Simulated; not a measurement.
Here is the system:

BN:
```yaml
crystal:
  lattice:
    - [2.50560, 0.00000, 0.00000]
    - [-1.25280, 2.16992, 0.00000]
    - [0.00000, 0.00000, 19.80020]
  atoms:
    - { symbol: B, position: [0.00000, 0.00000, 0.08351] }
    - { symbol: N, position: [0.33333, 0.66667, 0.08362] }
    - { symbol: B, position: [0.33333, 0.66667, 0.25006] }
    - { symbol: N, position: [0.66667, 0.33333, 0.25017] }
    - { symbol: B, position: [0.66667, 0.33333, 0.41628] }
    - { symbol: N, position: [0.00000, 0.00000, 0.41636] }
    - { symbol: B, position: [0.00000, 0.00000, 0.58351] }
    - { symbol: N, position: [0.66667, 0.33333, 0.58362] }
    - { symbol: B, position: [0.66667, 0.33333, 0.75006] }
    - { symbol: N, position: [0.33333, 0.66667, 0.75017] }
    - { symbol: B, position: [0.33333, 0.66667, 0.91628] }
    - { symbol: N, position: [0.00000, 0.00000, 0.91636] }
```

This is the PBE+D3(BJ)-relaxed structure.

Task: All from DFT-PBE+D3(BJ) with PAW potentials, unless another level is named. Give the band gap.

Result: 4.16 eV (indirect).

Task: What about the smallest direct gap on the standard path?

Result: 4.53 eV.

Task: Predict the formation energy from the elements (no fitted shifts).

Result: -1.25 eV/atom.

Task: Predict the weight of the valence-edge state by species (Voronoi cells).

Result: N 89 %, B 11 %.

Task: Give the conduction-band minimum.

Result: at M (3 equivalent valleys).

Task: And the valence-band maximum?

Result: on the K–Γ line, 7 % of the way from K.

Space group P6_3mc. The start of the workflow was typed in or built on a structure type. Its sites differ from those of the usual phase in this space group: another stacking or structure type. Symmetry was held in the PBE+D3(BJ) relaxation; its stability against distortions is not shown here. The references are the lowest solids computed at this level, not always the standard phases (solids in place of the gases).

Potentials: the earlier of the program's two PAW sets.
